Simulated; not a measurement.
Here is the system:

ScSiCN:
```xyz
4
Lattice="3.2942 0.0000 0.0000 -1.6471 2.8529 0.0000 0.0000 0.0000 5.1635" Properties=species:S:1:pos:R:3 pbc="T T T"
Sc     0.0000     1.9019     2.7094
Si     1.6471     0.9510     5.1372
C      0.0000     1.9019     0.4221
N      1.6471     0.9510     3.3490
```

This is the PBEsol-relaxed structure.

**Question.** All from DFT-PBEsol with PAW potentials, unless another level is named. Predict the HSE06 gap on the PBEsol cell.

**Answer.** 3.03 eV.

**Question.** Give the formation energy from the elements (no fitted shifts).

**Answer.** -0.84 eV/atom.

**Question.** Give the hole effective mass.

**Answer.** 0.66, 0.91, 0.91 mₑ (principal values).

Space group P3m1. The start of the workflow was typed in or built on a structure type; neither database checked (COD, Materials Project) lists it. Its standing as an ambient phase is unchecked. The PBEsol relaxation kept the symmetry of its start; whether a distortion lowers the energy is not shown. No spin polarisation was allowed. The volume moved by -18 % from the start of the relaxation. The references are the lowest solids computed at this level, not always the standard phases (solids in place of the gases).

Potentials: the earlier of the program's two PAW sets. The files were generated under PBE; for other functionals the program regenerates the frozen cores, and for LDA and PBEsol the local potential too.
